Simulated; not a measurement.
An input:

Input:
```yaml
crystal:
  lattice:
    - [-1.4752313008, 1.4752313008, 1.4752313008]
    - [1.4752313008, -1.4752313008, 1.4752313008]
    - [1.4752313008, 1.4752313008, -1.4752313008]
  atoms:
    - { symbol: V, position: [0.0, 0.0, 0.0] }
kpoints:
  mp_grid: { grid: [19, 19, 19] }
  band_path:
    path:
      - [[0.0, 0.0, 0.0], [0.5, -0.5, 0.5], [0.0, 0.0, 0.5], [0.0, 0.0, 0.0], [0.25, 0.25, 0.25], [0.5, -0.5, 0.5]]  # Γ-H-N-Γ-P-H
      - [[0.25, 0.25, 0.25], [0.0, 0.0, 0.5]]  # P-N
    npoints: 18
basis: { xc_grid: 2 }
hamiltonian:
  xc: pbe
  dispersion: d3bj
  pseudopotentials: { paw: { folder: ./paw }, kind: paw }
scf:
  n_extra_bands: 8
  convergence: { dr2_threshold: 0.0000000001 }
  occupations: { method: gaussian, width: 0.1 }
checkpoint: { write: metal.run }
output:
  forces: true
  stress: true
  eigenvalues: true
  cutoff_correction: 700 eV
  dos:
    e_range: [-15.0, 12.0]
    de: 0.05
    nscf_kmesh: { grid: [29, 29, 29] }
    projected: { site_lists: { cell: [V] } }
```

**Question.** How many symmetry operations and irreducible k-points will the run report?

**Answer.** 48 operations, 220 of 6859 k-points.

**Question.** With a cutoff of 420 eV, how many plane waves at Γ?

**Answer.** 249.

It took around 11 core-seconds (rough) on shared server cores.

Space group Im-3m (bcc (W type)). The PBE+D3(BJ) relaxation kept the symmetry of its start. The run is not spin-polarised. The pairwise dispersion correction was not fitted to metals.

Potentials: the earlier of the program's two PAW sets.

The program is a plane-wave DFT code.
